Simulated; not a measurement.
# CmAs (antiNiAs structure)

Level of theory: DFT, PBEsol, scalar-relativistic, collinear spin; plane waves to 420 eV with PAW datasets, Γ-centred 10×10×6 mesh, 0.05 eV Gaussian smearing; PAW files: the program's generated set soft_2.

```yaml
crystal:
  lattice:
    - [4.05975, 0.00000, 0.00000]
    - [-2.02988, 3.51585, 0.00000]
    - [0.00000, 0.00000, 6.90576]
  atoms:
    - { symbol: Cm, position: [0.33333, 0.66667, 0.25000] }
    - { symbol: Cm, position: [0.66667, 0.33333, 0.75000] }
    - { symbol: As, position: [0.00000, 0.00000, 0.00000] }
    - { symbol: As, position: [0.00000, 0.00000, 0.50000] }
```

The start was a prototype's sites filled with these elements. The Crystallography Open Database lists the compound in space group Fm-3m (rock salt), so this is a trial structure.

Magnetic state: ferromagnetic, site spin moments Cm 6.65; As -0.09 μB.

Task: Which orbitals carry the states at the Fermi level, and how many states are there?

Result: Within 0.1 eV of it: Cm 6d 66 %, Cm 5f 17 %, As 4p 13 % (shares among the projected shells). The Fermi level sits on a steep edge: the density of states is 0.3, 0.5 and 1.1 states/eV per cell at −0.1, 0 and +0.1 eV.

Density of states (tetrahedra, averaged over 0.3 eV; states/eV per cell of 4 atoms; energy in eV from the Fermi level; projections on Löwdin-orthogonalised atomic orbitals, summed over sites):

| E | total | Cm 5f up | Cm 5f down | As 4p | Cm 6d up | Cm 6d down |
| --- | --- | --- | --- | --- | --- | --- |
| -5.80 | 0.0 | 0.0 | 0.0 | 0.0 | 0.0 | 0.0 |
| -5.50 | 0.1 | 0.0 | 0.0 | 0.0 | 0.0 | 0.0 |
| -5.20 | 0.2 | 0.0 | 0.0 | 0.1 | 0.0 | 0.0 |
| -4.90 | 0.7 | 0.0 | 0.0 | 0.3 | 0.1 | 0.0 |
| -4.60 | 1.2 | 0.1 | 0.0 | 0.6 | 0.2 | 0.1 |
| -4.30 | 2.0 | 0.2 | 0.0 | 1.0 | 0.3 | 0.2 |
| -4.00 | 2.5 | 0.3 | 0.0 | 1.2 | 0.3 | 0.2 |
| -3.70 | 2.6 | 0.4 | 0.0 | 1.2 | 0.2 | 0.2 |
| -3.40 | 3.6 | 1.1 | 0.0 | 1.5 | 0.2 | 0.3 |
| -3.10 | 14.1 | 9.6 | 0.0 | 2.9 | 1.0 | 0.3 |
| -2.80 | 30.9 | 28.9 | 0.0 | 1.0 | 0.4 | 0.3 |
| -2.50 | 5.6 | 2.7 | 0.0 | 1.6 | 0.5 | 0.6 |
| -2.20 | 5.0 | 1.0 | 0.1 | 2.2 | 0.6 | 0.9 |
| -1.90 | 4.0 | 0.6 | 0.2 | 1.9 | 0.7 | 0.5 |
| -1.60 | 6.2 | 0.4 | 0.5 | 3.5 | 0.8 | 0.8 |
| -1.30 | 3.4 | 0.4 | 0.2 | 1.6 | 0.9 | 0.2 |
| -1.00 | 1.8 | 0.2 | 0.1 | 0.8 | 0.5 | 0.1 |
| -0.70 | 1.6 | 0.1 | 0.2 | 0.8 | 0.3 | 0.1 |
| -0.40 | 0.9 | 0.1 | 0.1 | 0.3 | 0.4 | 0.0 |
| -0.10 | 0.4 | 0.0 | 0.0 | 0.1 | 0.1 | 0.1 |
| 0.20 | 2.3 | 0.0 | 0.7 | 0.2 | 0.3 | 0.9 |
| 0.50 | 6.4 | 0.1 | 4.0 | 0.6 | 0.6 | 0.8 |
| 0.80 | 18.1 | 0.0 | 16.5 | 0.3 | 0.6 | 0.4 |
| 1.10 | 18.3 | 0.0 | 16.8 | 0.2 | 0.5 | 0.6 |
| 1.40 | 4.9 | 0.0 | 3.4 | 0.3 | 0.6 | 0.4 |
| 1.70 | 2.4 | 0.0 | 0.9 | 0.3 | 0.9 | 0.2 |
| 2.00 | 3.1 | 0.0 | 1.0 | 0.5 | 0.9 | 0.5 |
| 2.30 | 2.0 | 0.0 | 0.3 | 0.2 | 0.8 | 0.5 |
| 2.60 | 2.3 | 0.0 | 0.2 | 0.2 | 0.9 | 0.6 |
| 2.90 | 3.2 | 0.0 | 0.2 | 0.3 | 1.2 | 0.9 |
| 3.20 | 3.2 | 0.0 | 0.1 | 0.2 | 1.4 | 0.8 |
| 3.50 | 3.5 | 0.0 | 0.1 | 0.2 | 1.4 | 0.9 |
| 3.80 | 3.6 | 0.0 | 0.1 | 0.3 | 1.5 | 0.9 |
| 4.10 | 4.4 | 0.0 | 0.1 | 0.3 | 1.7 | 1.1 |
| 4.40 | 3.9 | 0.0 | 0.1 | 0.4 | 1.2 | 1.2 |
| 4.70 | 4.1 | 0.0 | 0.1 | 0.5 | 1.1 | 1.4 |
| 5.00 | 4.7 | 0.0 | 0.1 | 0.7 | 1.5 | 1.3 |
| 5.30 | 4.3 | 0.0 | 0.1 | 0.6 | 1.0 | 1.6 |
| 5.60 | 4.3 | 0.0 | 0.0 | 0.8 | 1.2 | 1.3 |
| 5.90 | 3.4 | 0.0 | 0.0 | 0.6 | 0.7 | 1.2 |

Formal charges Cm³⁺, As³⁻ leave Cm³⁺ with an open 5f⁷ shell. The run still finds no gap: within 0.1 eV of the Fermi level the projected states are 66 % Cm 6d, 17 % Cm 5f, 13 % As 4p.

Hund's first rule gives Cm³⁺ with 7 f electrons 7 unpaired spins, a spin moment of 7 μB; the run has 6.65 μB on Cm (atomic spheres) and 7.18 f electrons on orthogonalised orbitals. The moment is close to the ion's, so in this run the shell is localised and nearly fully polarised.

Without a U the 5f levels of Cm lie too near the Fermi level, so their share of the states there, and what hangs on it, is overstated. These numbers lack spin–orbit coupling. The run wasn't fully tested for a lower electronic state. Site moments are of spin, integrated over atomic spheres. Only parallel moments were tried, so the real magnetic order may be another.

Run time: a run of the calculation behind this (4 atoms in its input, 2 SCF iterations) took 34 s of wall time on 4 threads of Intel Xeon Platinum 8488C (Sapphire Rapids). Command: `dft run input.yaml --threads 4 --pin off --max-ram 4096MiB --backend cpu --events-out ev --progress --plain --runs-dir out`. The host was shared with other jobs. The program was a development build.
